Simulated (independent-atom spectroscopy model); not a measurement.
## Electron backscattering and penetration of Li₅SbO₅

Material: Li₅SbO₅, density 3.702 g/cm³ (from a cell in the Crystallography Open Database). Monte Carlo simulation with 6000 electron tracks, free-atom Dirac elastic cross sections and the Joy-Luo stopping power; no straggling, secondaries or channelling.

Beam tilt 0° from the normal.

| beam (keV) | backscatter coefficient | mean exit energy / beam energy | depth holding 99 % of tracks (nm) | median deposition depth (nm) | radius holding 90 % of exits (nm) |
| --- | --- | --- | --- | --- | --- |
| 15 | 0.25 | 0.67 | 1500 | 510 | 850 |
| 20 | 0.26 | 0.67 | 2500 | 810 | 1400 |
| 50 | 0.26 | 0.66 | 11000 | 3800 | 6600 |

Run: 2.4 s of CPU time on 1 thread of Intel(R) Xeon(R) Processor @ 2.60GHz (shared host), peak memory 0.87 GiB.
